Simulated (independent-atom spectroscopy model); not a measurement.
# Dy₄Te₃S₄: ion backscattering

Material: Dy₄Te₃S₄, density 6.328 g/cm³ (from a DFT-relaxed cell). Calculated for a thin film: kinematic factor at the mean atomic weight, Rutherford cross section in the laboratory frame with L'Ecuyer screening, area = atoms × cross section. Energy loss, isotope splitting and nuclear resonances are left out, resolution is ideal, and atoms about as light as the ion give no peak.

Conditions: 2.3 MeV ⁴He ions, scattering angle 120°.

```
energy (keV)  assignment  relative intensity  kinematic factor  cross section (b/sr)
        1578           S                 5.8            0.6861                 0.437
        2093          Te                46.7            0.9102                  4.67
        2136          Dy               100.0            0.9288                  7.49
```
